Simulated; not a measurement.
SiGe:
```xyz
4
Lattice="1.9622 1.1329 6.3997 -1.9622 1.1329 6.3997 0.0000 -2.2658 6.3997" Properties=species:S:1:pos:R:3 pbc="T T T"
Si     0.0000     0.0000    18.0246
Si     0.0000     0.0000     1.1746
Ge     0.0000     0.0000     8.3703
Ge     0.0000     0.0000    10.8288
```

Relaxed with r²SCAN. Special points in fractions of this cell's reciprocal vectors: Γ (0.000, 0.000, 0.000); T (0.500, 0.500, 0.500); H2 (0.812, 0.188, 0.500); H0 (0.500, -0.188, 0.188); L (0.500, 0.000, 0.000); S0 (0.344, -0.344, 0.000); S2 (0.656, 0.000, 0.344); F (0.500, 0.000, 0.500).

List the band energies nearest the valence-band maximum at these points for r²SCAN (plane waves, PAW).

In eV from the valence-band maximum; about four levels below and three above (degenerate sets whole), none deeper than 8.9 eV; points with the same levels are listed once.

```
k                         below                above
--  ---------------------------  -------------------
Γ   -1.38 -1.38 -0.03 0.00 0.00  1.24 2.16 2.72 2.72
T       -0.87 -0.87 -0.87 -0.87  1.67 1.71 3.71 3.71
H2      -4.35 -4.34 -2.62 -2.44       1.77 2.42 5.52
L       -3.80 -3.71 -2.47 -2.39       1.72 1.78 4.80
S0      -4.60 -4.15 -2.79 -2.39       1.63 3.63 3.74
F       -3.12 -3.11 -1.38 -1.36       0.65 1.00 1.58
```

Space group R-3m. The start of the workflow was typed in or built on a structure type; neither database checked (COD, Materials Project) lists it. Its standing as an ambient phase is unchecked. Symmetry was held in the r²SCAN relaxation; its stability against distortions is not shown here. Spin–orbit coupling is left out wherever it is not named.

Potentials: the later of the program's two PAW sets.
